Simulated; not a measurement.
## How far is this ZrBiP₃ from the hull?

The calculation used DFT PBE, scalar-relativistic, plane waves, PAW. Settings: cutoff 420 eV, Γ-centred meshes spaced at most about 0.3 Å⁻¹, and about 0.25 Å⁻¹ or finer for metals (2π included), Gaussian smearing. No spin polarisation.

Energies over the elements count from the elements' standard structures at the same level, with no fitted energy shifts. The references include black phosphorus.

All energies are static (0 K, no zero-point motion). Spin–orbit coupling, which can matter for Bi, is left out. The reference form of P is held partly by dispersion forces, which this level lacks.

The competitors are the elements and 9 reference phases of this chemical system (from databases or known types, among them Zr3Bi, Zr3Bi5, Zr3P, Zr5Bi3, Zr7P4, ZrBi, ZrBi2, ZrP), relaxed at the same level; other known phases may be missing.

The candidate was reached from: CeSi3Pt type (I4mm).

```cif
data_structure
_symmetry_space_group_name_H-M 'I4mm'
_symmetry_Int_Tables_number 107
_cell_length_a 4.1386
_cell_length_b 4.1386
_cell_length_c 11.4322
_cell_angle_alpha 90.000
_cell_angle_beta 90.000
_cell_angle_gamma 90.000
_cell_volume 195.81
loop_
_atom_site_label
_atom_site_type_symbol
_atom_site_symmetry_multiplicity
_atom_site_Wyckoff_symbol
_atom_site_fract_x
_atom_site_fract_y
_atom_site_fract_z
_atom_site_occupancy
Zr1 Zr 2 a 0.50000 0.50000 0.10985 1
Bi1 Bi 2 a 0.00000 0.00000 0.19980 1
P1 P 4 b 0.00000 0.50000 0.45828 1
P2 P 2 a 0.50000 0.50000 0.35390 1
```

Problem. Is it stable, and against what?

Solution. Not stable. Its formation energy is -0.260 eV/atom. The lowest competing mixture at this composition is this:

```tsv
phase	space group	source	share of atoms	ΔE_f (eV/atom)
Bi	-	element	0.2000	-0.0015
P	-	element	0.2000	-0.0005
ZrP2	Pnma (No. 62)	Materials Project	0.6000	-1.018
```

The lowest database cells of Bi (-0.0015) and P (-0.0005) lie slightly below the reference, hence the non-zero entries.

The mixture lies at -0.611 eV/atom, and the candidate lies 0.35 eV/atom above it. The candidate matches no cell in the subsets of the Crystallography Open Database and the Materials Project at hand. The margin is far too high for a likely synthesis. It holds P–P nets (shortest 2.39 Å).
